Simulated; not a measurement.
Cs2AgBiBr6 in space group Fm-3m (No. 225; Bi on 4a, Ag on 4b, Cs on 8c, Br on 24e) at seven volumes, plane-wave PAW HSE06, atoms relaxed at each in a fixed cubic cell. One row is withheld.

```
V (Å³/atom)  P (GPa)
-----------  -------
33.862          2.62
34.979             ?
36.095          0.70
37.211          0.00
38.328         -0.57
39.444         -1.03
40.560         -1.39
```

Fit the shown pressures and predict the withheld one.

P = (3/2)B₀(x^(7/2) − x^(5/2))[1 + (3/4)(B′ − 4)(x − 1)] with x = (V₀/V)^(2/3). Least squares on the six rows gives V₀ = 37.209 Å³/atom, B₀ = 21.0 GPa, B′ = 6.02. At V = 34.979, x = 1.0421 and P = 1.56 GPa. The run itself gave 1.56 GPa.

The cell was relaxed with HSE06 under the symmetry of its start. The run is not spin-polarised. Scalar-relativistic: spin–orbit coupling is off unless named, which matters more the heavier the elements.

Potentials: the later of the program's two PAW sets.
